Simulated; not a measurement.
**TaS2 (CdI2 type): scan of one atom of the cell**

TaS$_{2}$ (CdI2 type)

```xyz
3
Lattice="3.3664 0.0000 0.0000 -1.6832 2.9154 0.0000 0.0000 0.0000 5.9543" Properties=species:S:1:pos:R:3 pbc="T T T"
Ta     0.0000     0.0000     0.0000
S      0.0000     1.9436     1.5190
S      1.6832     0.9718     4.4353
```

Scan: atom 3 (S, nearest neighbour Ta at 2.467 Å; its periodic images, 3.4 Å or more away, move with it) is displaced along Cartesian z, direction (0.000, 0.000, 1.000) in Cartesian axes, by s. The other atoms stay.

Level of theory: r2SCAN+rVV10 (plane waves to 500 eV, PAW, scalar-relativistic). k mesh 13×13×7 (Γ-centred), Fermi-Dirac smearing 0.05 eV. Energies are smeared free energies. Compression counts positive. With partly filled bands, energies and forces of such displacements shift with the k mesh and the smearing. F∥ is the force on the atom along that direction. Spin-orbit coupling is left out, though Ta is heavy. TaS2 is run without spin polarisation. TaS2 was relaxed with its symmetry unable to fall. The zero of ΔE is the undisplaced structure.

```json
[
 {"s (Å)": "-0.490", "ΔE (meV/cell)": "1323", "F∥ (eV/Å)": "4.497", "P (GPa)": "-12.9"},
 {"s (Å)": "-0.392", "ΔE (meV/cell)": "903", "F∥ (eV/Å)": "4.037", "P (GPa)": "-11.5"},
 {"s (Å)": "-0.294", "ΔE (meV/cell)": "539", "F∥ (eV/Å)": "3.352", "P (GPa)": "-9.6"},
 {"s (Å)": "-0.196", "ΔE (meV/cell)": "253", "F∥ (eV/Å)": "2.448", "P (GPa)": "-7.1"},
 {"s (Å)": "-0.098", "ΔE (meV/cell)": "66", "F∥ (eV/Å)": "1.324", "P (GPa)": "-3.9"},
 {"s (Å)": "0.000", "ΔE (meV/cell)": "0", "F∥ (eV/Å)": "-0.005", "P (GPa)": "0.0"},
 {"s (Å)": "0.098", "ΔE (meV/cell)": "73", "F∥ (eV/Å)": "-1.504", "P (GPa)": "4.5"},
 {"s (Å)": "0.196", "ΔE (meV/cell)": "299", "F∥ (eV/Å)": "-3.141", "P (GPa)": "9.8"},
 {"s (Å)": "0.294", "ΔE (meV/cell)": "691", "F∥ (eV/Å)": "-4.862", "P (GPa)": "15.7"},
 {"s (Å)": "0.392", "ΔE (meV/cell)": "1252", "F∥ (eV/Å)": "-6.581", "P (GPa)": "22.2"},
 {"s (Å)": "0.490", "ΔE (meV/cell)": "1974", "F∥ (eV/Å)": "-8.077", "P (GPa)": "29.3"}
]
```

Key numbers:

- Energy at s = 0.490 Å = 1974 meV/cell
- Force along the line at s = -0.490 Å = 4.50 eV/Å
- Symmetry of the curve = not even: the positive side lies higher at ±0.490 Å
- Shape of the curve = a single well with its minimum at or next to zero displacement
- Force constant k = d²E/ds² at s = 0 (finite differences) = 14.5 eV/Å²
- Harmonic estimate at the end of the scan = ½ks² = 1739 meV/cell against the computed 1974 meV/cell, so the well is stiffer than harmonic there

(A displaced cell: forces are minus the slopes of the energy, force constants its curvatures, and phonons follow from these.)
